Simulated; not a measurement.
LiNbO3 in space group R3c (No. 161; Li on 6a, Nb on 6a, O on 18b) at seven volumes, r²SCAN (plane waves, PAW), shape and atoms relaxed at each. One row is withheld.

```
V (Å³/atom)  P (GPa)  gap on the k-mesh (eV)
-----------  -------  ----------------------
9.628          13.75                    4.12
9.945           8.41                    4.08
10.262             ?                       ?
10.580         -0.02                    4.02
10.897         -3.16                    4.00
11.215         -5.65                    3.97
11.532         -7.48                    3.95
```

Problem. Fit the shown pressures and predict the withheld one.

Solution. P = (3/2)B₀(x^(7/2) − x^(5/2))[1 + (3/4)(B′ − 4)(x − 1)] with x = (V₀/V)^(2/3). Least squares on the six rows gives V₀ = 10.577 Å³/atom, B₀ = 112 GPa, B′ = 5.73. At V = 10.262, x = 1.0204 and P = 3.69 GPa. The run itself gave 3.84 GPa.

Problem. Do the same for the gap.

Solution. A parabola in y = ln(V/V₀) gives E_g = 4.02 + (-0.9)y + (1)y² eV; at y = -0.0302 that is 4.05 eV. The run gave 4.05 eV.

The r²SCAN relaxation kept the symmetry of its start. No spin polarisation was allowed. Spin–orbit coupling is left out wherever it is not named.

Potentials: the later of the program's two PAW sets.
